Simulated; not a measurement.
Level of theory: DFT PBE, scalar-relativistic, plane waves, PAW. Settings: cutoff 420 eV, Γ-centred meshes spaced at most about 0.3 Å⁻¹, and about 0.25 Å⁻¹ or finer for metals (2π included), Gaussian smearing. No spin polarisation in the final relaxations.

These are static total energies at zero pressure. Lower structures may exist.

Question: Order these relaxed structures of La3AlN by energy, lowest first, with the energy over the lowest of them.
A.

```cif
data_structure
_symmetry_space_group_name_H-M 'P-6m2'
_symmetry_Int_Tables_number 187
_cell_length_a 8.1249
_cell_length_b 8.1249
_cell_length_c 4.0248
_cell_angle_alpha 90.000
_cell_angle_beta 90.000
_cell_angle_gamma 120.000
_cell_volume 230.10
loop_
_atom_site_label
_atom_site_type_symbol
_atom_site_symmetry_multiplicity
_atom_site_Wyckoff_symbol
_atom_site_fract_x
_atom_site_fract_y
_atom_site_fract_z
_atom_site_occupancy
La1 La 3 k 0.83600 0.16400 0.50000 1
Al1 Al 1 a 0.00000 0.00000 0.00000 1
N1 N 1 b 0.00000 0.00000 0.50000 1
```

B.

```cif
data_structure
_symmetry_space_group_name_H-M 'P-6m2'
_symmetry_Int_Tables_number 187
_cell_length_a 3.5435
_cell_length_b 3.5435
_cell_length_c 11.8749
_cell_angle_alpha 90.000
_cell_angle_beta 90.000
_cell_angle_gamma 120.000
_cell_volume 129.13
loop_
_atom_site_label
_atom_site_type_symbol
_atom_site_symmetry_multiplicity
_atom_site_Wyckoff_symbol
_atom_site_fract_x
_atom_site_fract_y
_atom_site_fract_z
_atom_site_occupancy
La1 La 2 h 0.33333 0.66667 0.28837 1
La2 La 1 a 0.00000 0.00000 0.00000 1
Al1 Al 1 f 0.66667 0.33333 0.50000 1
N1 N 1 d 0.33333 0.66667 0.50000 1
```

C.

```cif
data_structure
_symmetry_space_group_name_H-M 'Pm-3m'
_symmetry_Int_Tables_number 221
_cell_length_a 5.0950
_cell_length_b 5.0950
_cell_length_c 5.0950
_cell_angle_alpha 90.000
_cell_angle_beta 90.000
_cell_angle_gamma 90.000
_cell_volume 132.26
loop_
_atom_site_label
_atom_site_type_symbol
_atom_site_symmetry_multiplicity
_atom_site_Wyckoff_symbol
_atom_site_fract_x
_atom_site_fract_y
_atom_site_fract_z
_atom_site_occupancy
La1 La 3 c 0.50000 0.50000 0.00000 1
Al1 Al 1 a 0.00000 0.00000 0.00000 1
N1 N 1 b 0.50000 0.50000 0.50000 1
```

Answer: C (0 meV/atom), B (434 meV/atom), A (830 meV/atom). Forms: C antiperovskite type, Pm-3m; B P-6m2; A P-6m2. Counting Al or La atoms around N (for each partner element, those within 1.25 times its shortest distance or 1.15 times the sum of covalent radii, where it is the nearest in units of that sum or under 1.3; a plus sign parts groups by distance over the sum of covalent radii): C has N 6; B has N 2+3; A has N 3+2.

A magnetic state wasn't ruled out in cells without spin, among them P-6m2 at 25.8 Å³/atom, P-6m2 at 46.0 Å³/atom. The Pm-3m cell at 26.5 Å³/atom was relaxed from a Materials Project cell. Cells relaxed within their symmetry can be saddle points. Some candidate types were left out of the draw beforehand, so a known form may be missing.

Time and hardware: 3 of the runs behind this (PBE cell relaxation; inputs of 5 atoms) took 2.2 to 8.1 min of wall time each, on one thread of Intel Xeon at 2.5 GHz (Skylake/Cascade Lake). Launch command: `dft run input.yaml --threads 1 --pin off --max-ram 2560MiB --backend cpu --events-out ev --progress --plain --runs-dir out`. The hosts were shared, and the program was a development build.
